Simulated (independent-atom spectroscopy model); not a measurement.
X-ray reflectivity of MgF₂ / Co / SiC

Calculated: specular X-ray reflectivity by Parratt recursion with Névot-Croce roughness and Henke factors; no beam divergence or background; θ is the grazing angle of incidence, not 2θ. Photon energy 8047.8 eV; layers from the top.

```
layer  density (g/cm³)  thickness (nm)  roughness of its top (nm)
 MgF₂             3.13            3.43                       0.34
   Co             8.56            53.7                       0.19
  SiC             3.21       substrate                       0.99
```

(θ (°), log₁₀ R): (0.070, -0.01), (0.090, -0.01), (0.110, -0.02), (0.130, -0.02), (0.150, -0.02), (0.170, -0.03), (0.190, -0.04), (0.210, -0.04), (0.230, -0.05), (0.250, -0.06), (0.270, -0.07), (0.290, -0.09), (0.310, -0.11), (0.330, -0.15), (0.350, -0.20), (0.370, -0.30), (0.390, -0.47), (0.410, -0.70), (0.430, -0.93), (0.450, -1.16), (0.470, -1.32), (0.490, -1.51), (0.510, -1.73), (0.530, -1.77), (0.550, -2.05), (0.570, -2.21), (0.590, -2.20), (0.610, -2.54), (0.630, -2.77), (0.650, -2.62), (0.670, -2.87), (0.690, -3.46), (0.710, -3.14), (0.730, -3.05), (0.750, -3.44), (0.770, -3.84), (0.790, -3.28), (0.810, -3.18), (0.830, -3.52), (0.850, -3.57)

The reflectivity stays below one half from 0.39° on. Away from its ends the grid shows 3 minima deeper than 0.02 in log₁₀ R, and log₁₀ R is -3.6 at 0.85°. Above the critical angle this step would barely resolve the fastest fringes.
